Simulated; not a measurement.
# Relaxation of CoIr

Level of theory: DFT PBEsol, scalar-relativistic, plane waves, PAW. Run with 420 eV cutoff, 12×12×8 k-mesh, Gaussian smearing of 0.10 eV, collinear spin.

What was changed in CoSn: Sn → Ir on all its sites, cell and atoms relaxed.

Spin-orbit coupling is left out, which matters for the bands and energies of heavy elements.

Command:

```bash
dft run input.yaml --threads 1 --pin off --max-ram 2560MiB --backend cpu --events-out ev --progress --plain --runs-dir out
```

Input:

```yaml
crystal:
  lattice:
    - [4.7851188145, 0.0, 0.0]
    - [-2.3925594073, 4.1440344535, 0.0]
    - [0.0, 0.0, 4.1964548852]
  atoms:
    - { symbol: Co, position: [0.0, 0.5, 0.0], spin: 1.35 }
    - { symbol: Co, position: [0.5, 0.5, 0.0], spin: 1.35 }
    - { symbol: Co, position: [0.5, 0.0, 0.0], spin: 1.35 }
    - { symbol: Ir, position: [0.6666666667, 0.3333333333, 0.5], spin: 0.44 }
    - { symbol: Ir, position: [0.3333333333, 0.6666666667, 0.5], spin: 0.44 }
    - { symbol: Ir, position: [0.0, 0.0, 0.0], spin: 0.8 }
basis:
  ecutwfc: 420
kpoints:
  mp_grid: { grid: [12, 12, 8] }
hamiltonian:
  xc: pbesol
scf:
  occupations: { method: gaussian, width: 0.1 }
output:
  forces: true
  stress: true
  eigenvalues: true
  populations: true
  write_density: true
  write_potential: true
  elf: true
  volumetric_format: npy
magnetization:
  spin_polarized: true
relax:
  adjacent_minimum: "off"
  f_tol: 0.01
  max_steps: 60
  cell: { stress_tol: 0.1 }
```

F is the free energy. Steps run on the plane waves of an earlier cell, but the last one, and at times one on the way, on a freshly chosen basis, so a repeated geometry can differ a little in energy.

Steps:

```tsv
step	F − F(1) (eV)	largest force component (eV/Å)	V (Å³/atom)	P (GPa)
1	0.0000	0.000	13.869	-0.05
2	-0.0003	0.000	13.871	-0.09
3	-0.0004	0.000	13.863	0.03
4	-0.0004	0.000	13.863	0.03
```

Relaxed structure:

```yaml
crystal:
  lattice:
    - [4.78022, 0.00000, 0.00000]
    - [-2.39011, 4.13979, 0.00000]
    - [0.00000, 0.00000, 4.20329]
  atoms:
    - { symbol: Co, position: [0.00000, 0.50000, 0.00000] }
    - { symbol: Co, position: [0.50000, 0.50000, 0.00000] }
    - { symbol: Co, position: [0.50000, 0.00000, 0.00000] }
    - { symbol: Ir, position: [0.66667, 0.33333, 0.50000] }
    - { symbol: Ir, position: [0.33333, 0.66667, 0.50000] }
    - { symbol: Ir, position: [0.00000, 0.00000, 0.00000] }
```

Symmetry: P6/mmm, No. 191, hexagonal system. Conventional cell: a = 4.780 Å, b = 4.780 Å, c = 4.203 Å, α = 90.00°, β = 90.00°, γ = 120.00°. Around Co (site symmetry mmm) lie 4 Co at 2.39 Å and 6 Ir at 2.39 to 2.51 Å. Ir (site symmetry -6m2) is surrounded by 6 Co at 2.51 Å and 3 Ir at 2.76 Å. Ir (site symmetry 6/mmm) is surrounded by 6 Co at 2.39 Å.

The run converged. The run took 5.6 min on 1 thread of Arm Neoverse V2 (shared host), peak memory 0.96 GiB.